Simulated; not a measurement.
**SrGaSi: checking dH/dP = V**

Method: DFT PBEsol, scalar-relativistic, plane waves, PAW. Run with 420 eV cutoff, 12×12×10 k-mesh, Gaussian smearing of 0.10 eV, no spin polarisation.

Starting point, cell and atoms relaxed:

```yaml
crystal:
  lattice:
    - [4.16471, 0.00000, 0.00000]
    - [-2.08236, 3.60675, 0.00000]
    - [0.00000, 0.00000, 4.62732]
  atoms:
    - { symbol: Sr, position: [0.00000, 0.00000, 0.00000] }
    - { symbol: Ga, position: [0.33333, 0.66667, 0.50000] }
    - { symbol: Si, position: [0.66667, 0.33333, 0.50000] }
```

Cell and atoms were relaxed at each target pressure within the start's symmetry (P-6m2), at zero temperature; other phases can be more stable under pressure. H = E + PV with P the target; E is the free energy at the smearing used, whose derivative the pressure is, per atom and counted from zero pressure.

| P (GPa) | V (Å³/atom) | E − E0 (meV) | H − H0 (meV) |
| --- | --- | --- | --- |
| 0 | 23.169 | 0.0 | 0.0 |
| 1 | 22.767 | 1.2 | 143.3 |
| 4 | 21.766 | 16.4 | 559.8 |
| 12 | 19.813 | 109.9 | 1593.8 |
| 25 | 17.812 | 334.7 | 3114.0 |

Task: Thermodynamics gives dH/dP = V along a relaxed path. Integrate V over P by the trapezoid rule and compare with the computed enthalpies.

Result: With 1 eV/Å³ = 160.22 GPa, each step adds the mean volume times ΔP / 160.22:
| P (GPa) | ∫V dP (meV) | H − H0 (meV) | difference (meV) |
| --- | --- | --- | --- |
| 1 | 143.4 | 143.3 | 0.0 |
| 4 | 560.3 | 559.8 | 0.5 |
| 12 | 1598.3 | 1593.8 | 4.5 |
| 25 | 3124.8 | 3114.0 | 10.8 |

V(P) curves upward, so the trapezoid rule runs high; integrating a smooth curve through the same points puts that excess at about 11.0 meV at 25 GPa, against the 10.8 meV found.

Task: At 25 GPa, how much of the enthalpy change is stored energy and how much is the PV term?

Result: E rises by 335 meV/atom and PV is 25 × 17.812 / 160.22 = 2779 meV/atom, so PV makes 89 % of ΔH. So between rival structures at high pressure a small difference in volume can outweigh the difference in energy: 1 % of this volume is worth 27.8 meV/atom at this pressure.

Task: What bulk modulus do the lowest pressures give, and how is the compression shared among the axes?

Result: From the pressures that the runs reached, -0.96 GPa (23.590 Å³) and 1.01 GPa (22.767 Å³), B = −ΔP/Δln V = 1.97 / 0.0355 = 55 GPa, a mean over that range. The linear compressibilities −Δln(length)/ΔP are 4.07 along a, 4.07 along b, 9.90 along c (in TPa⁻¹). With fixed angles they add up to 1/B: 18.04 against 18.04. Softest: c, at 55 % of the volume change per axis.

1 further run of this set didn't finish or converge.

Timing: 6 of the runs behind this (inputs of 3 atoms) took 46 to 85 s of wall time each (median 60 s), on one thread of Intel Xeon 6975P-C (Granite Rapids), where recorded. For example: PBEsol cell relaxation, 56 s. Some hosts were shared, and the program was a development build.
